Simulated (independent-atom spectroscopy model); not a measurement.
Calculated: angle-resolved photoelectron peak ratio of a uniform film on a substrate, with effective attenuation lengths from TPP-2M inelastic mean free paths (nominal band gaps) corrected for elastic scattering by the single-scattering albedo, Dirac-Hartree-Slater cross sections, magic-angle geometry in the dipole approximation. Angles are from the surface normal. Film NiO (6.45 g/cm³) on GaAs (5.32 g/cm³), photon energy 5414.7 eV, peaks Ni 2s (film) and As 2p3/2 (substrate).

Attenuation lengths: 5.60 nm for the film peak in the film, 5.24 nm for the substrate peak in the film and 6.23 nm in the substrate.

Q: The model is R = R∞·[1 − exp(−d/(L_f cos θ))]/exp(−d/(L_s cos θ)), with L_f and L_s the lengths of the film and substrate peaks in the film, and R∞ = 1.248 the ratio of the two bulk signals. How thick is the film?

```tsv
emission angle (°)	film/substrate ratio
0	0.231
10	0.235
20	0.247
30	0.271
40	0.311
45	0.340
50	0.379
55	0.433
```

A: d = 0.94 nm. At normal emission 1 − exp(−d/L_f) = 0.155 and exp(−d/L_s) = 0.836, which gives R ≈ 0.231.
